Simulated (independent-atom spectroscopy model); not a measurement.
**X-ray reflectivity of GaAs / SrTiO₃**

Calculated: specular X-ray reflectivity by Parratt recursion with Névot-Croce roughness and Henke factors; no beam divergence or background; θ is the grazing angle of incidence, not 2θ. Photon energy 10000 eV; layers from the top.

```csv
layer,density (g/cm³),thickness (nm),roughness of its top (nm)
GaAs,5,14.3,0.1
SrTiO₃,5.12,substrate,0.41
```

```csv
θ (°),log₁₀ R
0.1,-0.01
0.15,-0.01
0.2,-0.03
0.25,-0.27
0.3,-1.25
0.35,-1.49
0.4,-1.96
0.45,-2.33
0.5,-2.38
0.55,-2.47
0.6,-2.71
0.65,-3.01
0.7,-3.11
0.75,-3.10
0.8,-3.19
0.85,-3.41
0.9,-3.61
0.95,-3.63
1,-3.62
1.05,-3.71
1.1,-3.90
1.15,-4.04
1.2,-4.04
1.25,-4.03
1.3,-4.12
1.35,-4.28
1.4,-4.38
1.45,-4.37
1.5,-4.37
1.55,-4.45
1.6,-4.59
1.65,-4.66
1.7,-4.65
1.75,-4.66
1.8,-4.74
1.85,-4.85
1.9,-4.91
1.95,-4.90
2,-4.92
2.05,-4.99
2.1,-5.08
2.15,-5.13
2.2,-5.13
2.25,-5.15
2.3,-5.21
2.35,-5.29
2.4,-5.33
2.45,-5.33
2.5,-5.35
2.55,-5.41
```

The reflectivity stays below one half from 0.3° on. Away from its ends the grid shows no minima deeper than 0.02 in log₁₀ R, and log₁₀ R is -5.4 at 2.55°.
